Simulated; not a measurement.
## From formation energies to a reaction energy: BiSb3O

Computed with DFT PBE, scalar-relativistic, plane waves, PAW. All cells share a 420 eV cutoff and Γ-centred k meshes spaced at most about 0.3 Å⁻¹ (about 0.25 or finer for metals, 2π included). No spin polarisation.

Formation energies are uncorrected and refer to the elements' standard structures at the same level (O₂ as a molecule).

All energies are static (0 K, no zero-point motion). Weakly bound directions are ill-defined at this level, which has no dispersion term (Sb2O3 Pccn). Spin–orbit coupling, which can matter for Bi and Sb, is left out.

A trial structure of BiSb3O (reached from: AgNO3 type (R3m); relaxed: space group R3m (No. 160), a = 6.954 Å, c = 9.085 Å) has a formation energy of -0.024 eV/atom. At its composition the lowest mixture among the elements and 16 reference phases computed alike (others may be missing) consists of these:

```csv
phase,source,ΔE_f (eV/atom)
Sb (solid),element,-0.002
BiSb (R3m),Materials Project,-0.008
Sb2O3 (Pccn),Materials Project,-1.283
```

The lowest database cell of Sb (-0.002) lies slightly below the reference, hence the non-zero entry.

Question: Write the balanced decomposition and find its energy per atom, per formula unit and per mole of formula units.

Answer: Balancing Bi, Sb and O gives 3 BiSb3O → 4 Sb + 3 BiSb + Sb2O3. The left side holds 15 atoms, and the products take 4/15 (Sb), 6/15 (BiSb) and 5/15 (Sb2O3) of them. The mixture therefore lies at 4/15 × (-0.002) + 6/15 × (-0.008) + 5/15 × (-1.283) = -0.431 eV/atom. The reaction energy is -0.431 − (-0.024) = -0.407 eV/atom. Times 5 atoms that is -2.035 eV per BiSb3O, and times 96.485 it is -196 kJ per mole of BiSb3O. Decomposition is downhill, so the trial structure is unstable against this mixture.
